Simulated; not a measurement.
TiW2C2O2:
```yaml
crystal:
  lattice:
    - [2.94606, 0.00000, 0.00000]
    - [-1.47303, 2.55136, 0.00000]
    - [0.00000, 0.00000, 42.00000]
  atoms:
    - { symbol: O, position: [0.66667, 0.33333, 0.40924] }
    - { symbol: W, position: [0.33333, 0.66667, 0.43812] }
    - { symbol: C, position: [0.66667, 0.33333, 0.46909] }
    - { symbol: Ti, position: [0.00000, 0.00000, 0.50000] }
    - { symbol: C, position: [0.33333, 0.66667, 0.53091] }
    - { symbol: W, position: [0.66667, 0.33333, 0.56188] }
    - { symbol: O, position: [0.33333, 0.66667, 0.59076] }
```
Free-standing layer in the xy plane with vacuum along z and no interaction between images.

In-plane strain on the PBE-relaxed layer, atoms relaxed; the unnamed program at the PBE level (PAW). Strained cells keep their symmetry and size, so buckling under compression is not allowed; words on stability below refer to the unstrained layer.

```json
[
 {"strain x / y (%)": "-4 / -4", "ΔE (meV/atom)": "81.6", "tension xx (N/m)": "-33.10", "tension yy (N/m)": "-33.10", "thickness (Å)": "7.80", "work function (eV)": "6.85"},
 {"strain x / y (%)": "-2 / -2", "ΔE (meV/atom)": "?", "tension xx (N/m)": "?", "tension yy (N/m)": "?", "thickness (Å)": "?", "work function (eV)": "?"},
 {"strain x / y (%)": "-1 / 0", "ΔE (meV/atom)": "1.8", "tension xx (N/m)": "-5.51", "tension yy (N/m)": "-1.66", "thickness (Å)": "7.64", "work function (eV)": "6.71"},
 {"strain x / y (%)": "0 / 0", "ΔE (meV/atom)": "0.0", "tension xx (N/m)": "0.00", "tension yy (N/m)": "0.00", "thickness (Å)": "7.62", "work function (eV)": "6.67"},
 {"strain x / y (%)": "1 / 0", "ΔE (meV/atom)": "1.7", "tension xx (N/m)": "5.17", "tension yy (N/m)": "1.60", "thickness (Å)": "7.60", "work function (eV)": "6.68"},
 {"strain x / y (%)": "2 / 2", "ΔE (meV/atom)": "17.9", "tension xx (N/m)": "12.78", "tension yy (N/m)": "12.78", "thickness (Å)": "7.55", "work function (eV)": "6.57"},
 {"strain x / y (%)": "4 / 4", "ΔE (meV/atom)": "?", "tension xx (N/m)": "?", "tension yy (N/m)": "?", "thickness (Å)": "?", "work function (eV)": "?"}
]
```

Problem. Complete the blanks.

Solution. 
- -2 / -2, ΔE (meV/atom): 19.5
- -2 / -2, tension xx (N/m): -15.19
- -2 / -2, tension yy (N/m): -15.19
- -2 / -2, thickness (Å): 7.71
- -2 / -2, work function (eV): 6.76
- 4 / 4, ΔE (meV/atom): 68.4
- 4 / 4, tension xx (N/m): 23.44
- 4 / 4, tension yy (N/m): 23.44
- 4 / 4, thickness (Å): 7.47
- 4 / 4, work function (eV): 6.48

Space group P-3m1 (ordered double-metal MXene-type). The layer was typed in or built on a layer type; whether it exists free-standing was not checked. The PBE relaxation kept the symmetry of its start; its stability against distortions is not shown here. No spin polarisation was allowed. No Hubbard U is applied. Scalar-relativistic: spin–orbit coupling is off unless named, which matters more the heavier the elements.

Potentials: the later of the program's two PAW sets.
